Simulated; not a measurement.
Data:

Zr:
```
CELL_PARAMETERS angstrom
      4.97143     0.00000     0.00000
     -2.48571     4.30538     0.00000
      0.00000     0.00000     3.11211
ATOMIC_POSITIONS crystal
  Zr 0.00000 0.00000 0.00000
  Zr 0.33333 0.66667 0.50000
  Zr 0.66667 0.33333 0.50000
```

This is the PBEsol-relaxed structure. x, y and z are the axes in which the lattice vectors are written.

Question: All from plane-wave PAW PBEsol, unless another level is named. Predict the Young's modulus.

Answer: 116 GPa.

Question: Predict the elastic constants (relaxed ions, GPa).

Answer: C11 = 173, C12 = 81.1, C13 = 51.1, C33 = 205, C44 = 31.9.

Space group P6/mmm. This is a known high-pressure phase of the composition, computed here at zero pressure and temperature. The PBEsol relaxation kept the symmetry of its start; of distortions, only those at the zone centre were tested. The run is not spin-polarised. As this level gives no gap, shear constants depend on the k-mesh and smearing (Fermi–Dirac, 0.1 eV here).

Potentials: the earlier of the program's two PAW sets. The files were generated under PBE; for other functionals the program regenerates the frozen cores, and for LDA and PBEsol the local potential too.
